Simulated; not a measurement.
An input:

Input:
```yaml
crystal:
  lattice:
    - [3.0902620038, 0.0, 0.0]
    - [0.0, 3.0902620038, 0.0]
    - [0.0, 0.0, 3.0902620038]
  atoms:
    - { symbol: Mg, position: [0.0, 0.0, 0.0] }
    - { symbol: Rh, position: [0.5, 0.5, 0.5] }
kpoints:
  mp_grid: { grid: [13, 13, 13] }
hamiltonian:
  xc: r2scan
  pseudopotentials: { kind: paw }
scf:
  occupations: { method: gaussian, width: 0.1 }
relax:
  f_tol: 0.01
  max_steps: 60
  cell: { stress_tol: 0.015 }
output: { eigenvalues: true }
```

Task: How many symmetry operations and irreducible k-points will the run report?

Result: 48 operations, 84 of 2197 k-points.

Task: With a cutoff of 500 eV, how many plane waves at Γ?

Result: 739.

It took around 16 core-seconds (rough) on shared server cores.

Space group Pm-3m (CsCl type). The first step of the workflow began from a Materials Project structure, measured or hypothetical; the Crystallography Open Database files this formula in space group No. 221, but the cells were not matched. Whether it is the stable phase at ambient conditions was not checked. Symmetry was held in the r²SCAN relaxation; its stability against distortions is not shown here. No spin polarisation was allowed.

Potentials: the later of the program's two PAW sets.

The program is a plane-wave DFT code.
